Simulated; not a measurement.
SiBi2O5 in space group Cmcm (No. 63; Pearson symbol oS32) at seven volumes, the unnamed program at the PBE level (PAW), shape and atoms relaxed at each. One row is withheld.

| V (Å³/atom) | P (GPa) | gap on the k-mesh (eV) |
|---|---|---|
| 12.967 | 11.12 | 2.70 |
| 13.394 | ? | ? |
| 13.822 | 3.08 | 2.76 |
| 14.249 | 0.00 | 2.76 |
| 14.677 | -2.53 | 2.74 |
| 15.104 | -4.58 | 2.71 |
| 15.532 | -6.16 | 2.70 |

Fit the shown pressures and predict the withheld one.

P = (3/2)B₀(x^(7/2) − x^(5/2))[1 + (3/4)(B′ − 4)(x − 1)] with x = (V₀/V)^(2/3). Least squares on the six rows gives V₀ = 14.249 Å³/atom, B₀ = 91.2 GPa, B′ = 5.47. At V = 13.394, x = 1.0421 and P = 6.68 GPa. The run itself gave 6.76 GPa.

Do the same for the gap.

A parabola in y = ln(V/V₀) gives E_g = 2.76 + (-0.1)y + (-7)y² eV; at y = -0.0619 that is 2.74 eV. The run gave 2.74 eV.

The start of the workflow was typed in or built on a structure type; neither database checked (COD, Materials Project) lists it. Its standing as an ambient phase is unchecked. The PBE relaxation kept the symmetry of its start; its stability against distortions is not shown here. Scalar-relativistic: spin–orbit coupling is off unless named, which matters more the heavier the elements.

Potentials: the earlier of the program's two PAW sets.
